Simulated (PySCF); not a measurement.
# What different calculations give for CH3Zn (SMILES [CH3][Zn], multiplicity 2)

**Molecular properties.** Dipole moment: 0.31 D (PBE/def2-TZVPD, PySCF) [1]. Dipole moment: 0.13 D (PBE0/def2-TZVPD, PySCF) [2]. Dipole moment: 0.14 D (PBE0/def2-TZVPD, PySCF) [1]. Dipole moment: 0.20 D (r2SCAN/def2-TZVPD, PySCF) [2]. Mean static polarisability: 58.0 bohr³ (PBE/def2-TZVPD, PySCF) [1]. Mean static polarisability: 57.8 bohr³ (PBE0/def2-TZVPD, PySCF) [1]. Mean static polarisability: 58.1 bohr³ (PBE0/def2-TZVPD, PySCF) [2]. Mean static polarisability: 56.6 bohr³ (r2SCAN/def2-TZVPD, PySCF) [2].

[1] gas phase, geometry TPSSh-D3(BJ)/def2-TZVP. [2] gas phase, geometry PBE-D3(BJ)/def2-TZVP.

Each value carries the errors of the level beside it; levels differ from row to row.
